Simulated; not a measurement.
Nb2O5:
```cif
data_Nb8O20
_chemical_formula_sum 'Nb8 O20'
_space_group_name_H-M_alt 'C2/c'
_space_group_IT_number 15
_space_group_name_Hall '-C 2yc'
_cell_length_a 12.78559
_cell_length_b 4.88673
_cell_length_c 5.55259
_cell_angle_alpha 90.000
_cell_angle_beta 104.366
_cell_angle_gamma 90.000
loop_
_space_group_symop_operation_xyz
  'x, y, z'
  '-x, -y, -z'
  '-x, y, -z+1/2'
  'x, -y, z+1/2'
  'x+1/2, y+1/2, z'
  '-x+1/2, -y+1/2, -z'
  '-x+1/2, y+1/2, -z+1/2'
  'x+1/2, -y+1/2, z+1/2'
loop_
_atom_site_label
_atom_site_type_symbol
_atom_site_symmetry_multiplicity
_atom_site_Wyckoff_symbol
_atom_site_fract_x
_atom_site_fract_y
_atom_site_fract_z
_atom_site_occupancy
Nb1 Nb 8 f 0.35937 0.25858 0.24566 1
O1 O 8 f 0.20564 0.07039 0.12798 1
O2 O 4 e 0.00000 0.10579 0.75000 1
O3 O 8 f 0.38931 0.05206 0.52347 1
```
(The calculation used a cell of 14 atoms; values per cell refer to that cell.)

Relaxed with PBEsol.

Problem. Give the optical modes at the zone centre with their infrared activity from DFPT, the unnamed program at the PBEsol level (PAW).

Solution. Transverse frequencies, without the LO–TO term; a row sums one degenerate level.

```tsv
ω (cm⁻¹)	degeneracy	IR ((D/Å)²/amu)	activity
104	1	0.00	IR-inactive
110	1	0.00	IR-inactive
135	1	0.00	IR-inactive
165	1	0.00	IR-inactive
188	1	43.19	IR
194	1	8.90	IR
198	1	0.00	IR-inactive
216	1	91.41	IR
234	1	24.98	IR
235	1	0.00	IR-inactive
239	1	0.00	IR-inactive
247	1	9.49	IR
250	1	0.00	IR-inactive
274	1	53.18	IR
275	1	0.00	IR-inactive
288	1	10.51	IR
310	1	0.00	IR-inactive
313	1	49.53	IR
317	1	4.56	IR
353	1	0.00	IR-inactive
368	1	0.00	IR-inactive
379	1	18.66	IR
410	1	0.00	IR-inactive
410	1	0.00	IR-inactive
420	1	51.74	IR
429	1	0.00	IR-inactive
433	1	32.14	IR
450	1	9.80	IR
459	1	116.13	IR
464	1	0.00	IR-inactive
485	1	46.48	IR
538	1	0.00	IR-inactive
581	1	0.00	IR-inactive
606	1	0.00	IR-inactive
727	1	94.37	IR
728	1	0.00	IR-inactive
789	1	23.64	IR
885	1	29.19	IR
921	1	0.00	IR-inactive
```

Problem. How high does the top mode go among those that the LO–TO term moves?

Solution. 888 cm⁻¹ for q along x, 956 cm⁻¹ for q along y, 914 cm⁻¹ for q along z.

The workflow started from a Materials Project entry (that database holds measured and hypothetical structures alike); the Crystallography Open Database files this formula in space group No. 15, but the cells were not matched. Whether it is the stable phase at ambient conditions was not checked. The cell was relaxed with PBEsol under the symmetry of its start; whether a distortion lowers the energy is not shown. The run is not spin-polarised.

Potentials: the earlier of the program's two PAW sets. The files were generated under PBE; for other functionals the program regenerates the frozen cores, and for LDA and PBEsol the local potential too.
